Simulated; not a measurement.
# KAcTe2 in the NaFeO2-type structure

Computed with an electronic-structure code (plane waves, PAW, 600 eV cutoff): LDA, scalar-relativistic, no spin polarisation, 6×6×6 k-mesh, Gaussian smearing of 0.05 eV. The datasets are the program's generated set soft_2.

```yaml
crystal:
  lattice:
    - [2.36484, 1.36534, 7.90302]
    - [-2.36484, 1.36534, 7.90302]
    - [0.00000, -2.73068, 7.90302]
  atoms:
    - { symbol: K, position: [0.50000, 0.50000, 0.50000] }
    - { symbol: Ac, position: [0.00000, 0.00000, 0.00000] }
    - { symbol: Te, position: [0.25675, 0.25675, 0.25675] }
    - { symbol: Te, position: [0.74325, 0.74325, 0.74325] }
```

The structure was built from a prototype; whether the compound forms in it isn't claimed.

The cell above was scaled in volume, and shape and atoms were relaxed at each volume within its symmetry. Energies are counted from the cell above.

```
V (Å³/atom)  ΔE (meV/atom)  P (GPa)  gap on the mesh (eV)
      36.74            6.1     1.29                  1.53
      37.51            1.6     0.63                  1.58
      38.28            0.0     0.05                  1.63
      39.04            1.1    -0.49                  1.67
      39.81            4.5    -0.95                  1.72
```

What do the points give for the equilibrium volume, the bulk modulus and its pressure derivative (third-order Birch–Murnaghan)?

V0 = 38.33 Å³/atom, B0 = 27 GPa, B0′ = 4.9.

B0·V0 = 27.5 GPa × 38.33 Å³ = 6.57 eV/atom sets the scale: near the minimum ΔE ≈ ½ B0 V0 x², with x = V/V0 − 1, and a pressure of 0.27 GPa squeezes the volume by about 1 %. At the ends of the curve: x = −4.1 % predicts 5.6 meV/atom and the run gives 6.1; x = +3.8 % predicts 4.9 meV/atom and the run gives 4.5. The lopsidedness is anharmonic: atoms resist being pushed together more than being pulled apart.

Kohn–Sham gaps of semilocal functionals lie under measured ones, often by a third or more. Scalar-relativistic only: spin–orbit splittings of the heavy atoms' levels are missing.

Wall times with 4 atoms in the input, where recorded: LDA fixed-volume relaxation (4 runs), 35 to 45 s each; LDA single point, 48 s. They ran on 4 threads of Arm Neoverse N1. Launch command: `dft run input.yaml --threads 4 --pin off --max-ram 4096MiB --backend cpu --events-out ev --progress --plain --runs-dir out`. The times give a sense of scale, and aren't a controlled comparison. The hosts were shared, so the times are rough. The program was a development build.
